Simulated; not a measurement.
Ca:
```
CELL_PARAMETERS angstrom
      3.85248     0.00000     0.00000
     -1.92624     3.33635     0.00000
      0.00000     0.00000     6.34226
ATOMIC_POSITIONS crystal
  Ca 0.33333 0.66667 0.25000
  Ca 0.66667 0.33333 0.75000
```

Relaxed with PBEsol. Special points in fractions of this cell's reciprocal vectors: Γ (0.000, 0.000, 0.000); M (0.500, 0.000, 0.000); K (0.333, 0.333, 0.000); A (0.000, 0.000, 0.500); L (0.500, 0.000, 0.500); H (0.333, 0.333, 0.500).

Question: List the band energies nearest the Fermi level at these points for PBEsol in a plane-wave PAW code.

Answer: In eV from the Fermi level; about four levels below and three above (degenerate sets whole), none deeper than 8.9 eV; points with the same levels are listed once.

| k | below | above |
|---|---|---|
| Γ | -4.16 -1.11 -0.23 | 2.26 2.30 2.30 |
| M | -1.15 -0.71 | 0.16 0.33 1.36 |
| K | -0.26 -0.26 -0.22 | 0.52 1.43 1.43 |
| A | -3.12 -3.12 | 1.36 1.36 2.30 2.30 2.30 2.30 |
| L | -0.74 -0.74 | 0.10 0.10 1.43 1.43 |
| H | – | 0.11 0.11 0.37 0.37 |

Space group P6_3/mmc (hcp (Mg type)). The workflow started from an entry of the Crystallography Open Database (COD, 723 K), which files this formula under 3 space groups. It is not the phase usual at ambient conditions (space group No. 225). The cell was relaxed with PBEsol under the symmetry of its start; its stability against distortions is not shown here.

Potentials: the earlier of the program's two PAW sets. The files were generated under PBE; for other functionals the program regenerates the frozen cores, and for LDA and PBEsol the local potential too.
